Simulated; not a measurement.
N (P6_3/mmc), relaxed and computed with several functionals (plane waves, PAW).

```csv
functional,a (Å),c (Å),V (Å³/atom),gap (eV)
r²SCAN+D4,3.686,7.776,22.87,7.91
LDA,3.520,6.840,18.35,6.40
r²SCAN,3.830,8.162,25.92,8.16
```

Not the usual ambient phase: N, P6_3/mmc (N on 4f). Gas or liquid at ambient conditions: N, P6_3/mmc (N on 4f). Weakly bound layers, chains or molecules computed without a dispersion correction, so cells and soft constants are ill determined: N, P6_3/mmc (N on 4f) with LDA; N, P6_3/mmc (N on 4f) with r²SCAN. All cells were relaxed under the symmetry of their starts (and spin orders); stability against distortions was not tested throughout.

Potentials: the later of the program's two PAW sets.

The program is a plane-wave DFT code.
